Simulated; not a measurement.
YbSi$_{2}$Rh$_{2}$ (I4/mmm) was relaxed and computed twice (plane waves, PAW), once with PBEsol and once with r²SCAN.

|  | run 1 | run 2 |
|---|---|---|
| cell | a = 4.0130 Å, b = 4.0130 Å, c = 9.9060 Å, α = 90.00°, β = 90.00°, γ = 90.00° | a = b = 4.0424 Å, c = 9.9368 Å, α = β = γ = 90.00° |
| ΔH_f (eV/atom) | -1.09 | -1.12 |
| B₀ by P(V) fit (GPa) | 149 | 145 |

### Question
Which run used which functional?

### Answer
Run 1 is PBEsol, run 2 is r²SCAN.

The 4f shell is in the valence, and the state reached may lie above the lowest one. Standing as an ambient phase not checked: YbSi2Rh2, I4/mmm (Yb on 2a, Si on 4e, Rh on 4d). All cells were relaxed under the symmetry of their starts (and spin orders); stability against distortions was not tested throughout. Rows with no word on spin ran without spin polarisation. No Hubbard U is applied. Scalar-relativistic: spin–orbit coupling is off unless named, which matters more the heavier the elements.

Potentials: the later of the program's two PAW sets.

The program is a plane-wave DFT code.

Formation energies count from the lowest solids of the elements computed at the same level, not from gases.
